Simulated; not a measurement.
**Question.** Each is relaxed and computed with LDA in a plane-wave PAW code. Which is the only one with a gap?
A. Ga2BiAs, R3m (Ga on 3a, Ga on 3a, Bi on 3a, As on 3a)
B. Ga4BiAs3, Amm2 (Pearson symbol oS16)
C. Mg2Si, P4/nmm (Mg on 2a, Mg on 2c, Si on 2c)
D. BiClO, P4/nmm (Bi on 2c, Cl on 2c, O on 2a)

**Answer.** D, BiClO, P4/nmm (Bi on 2c, Cl on 2c, O on 2a). BiClO: gap 2.54 eV (indirect); Ga2BiAs: metal; Mg2Si: metal; Ga4BiAs3: metal. Not the usual ambient phase: Mg2Si, P4/nmm (Mg on 2a, Mg on 2c, Si on 2c). Standing as an ambient phase not checked: BiClO, P4/nmm (Bi on 2c, Cl on 2c, O on 2a); Ga2BiAs, R3m (Ga on 3a, Ga on 3a, Bi on 3a, As on 3a); Ga4BiAs3, Amm2 (Pearson symbol oS16). Weakly bound layers, chains or molecules computed without a dispersion correction, so cells and soft constants are ill determined: BiClO, P4/nmm (Bi on 2c, Cl on 2c, O on 2a). All cells were relaxed under the symmetry of their starts (and spin orders); stability against distortions was not tested throughout. Scalar-relativistic: spin–orbit coupling is off unless named, which matters more the heavier the elements.

Potentials: the later of the program's two PAW sets.
